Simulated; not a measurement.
A starting guess for CeO₂:

```yaml
crystal:
  lattice:
    - [0.00000, 2.77329, 2.77329]
    - [2.77329, 0.00000, 2.77329]
    - [2.77329, 2.77329, 0.00000]
  atoms:
    - { symbol: Ce, position: [0.00000, 0.00000, 0.00000], spin: 1.0 }
    - { symbol: O, position: [0.25000, 0.25000, 0.25000] }
    - { symbol: O, position: [0.75000, 0.75000, 0.75000] }
```

What pressure does PBE (plane waves, PAW) find here?

-7.1 GPa.

Cell and atoms are relaxed under the start's symmetry. What changes?

The volume shrinks by 4.4 % and the energy changes by -14 meV/atom; space group Fm-3m. Structure at the end of this first relaxation, on an 8×8×8 k-mesh:
```yaml
crystal:
  lattice:
    - [0.00000, 2.73216, 2.73216]
    - [2.73216, 0.00000, 2.73216]
    - [2.73216, 2.73216, 0.00000]
  atoms:
    - { symbol: Ce, position: [0.00000, 0.00000, 0.00000] }
    - { symbol: O, position: [0.25000, 0.25000, 0.25000] }
    - { symbol: O, position: [0.75000, 0.75000, 0.75000] }
```

The PBE relaxation kept the symmetry of its start. The workflow began spin-polarised and lost its moments. The 4f shell is in the valence. No Hubbard U is applied. Spin–orbit coupling is left out wherever it is not named.

Potentials: the later of the program's two PAW sets.
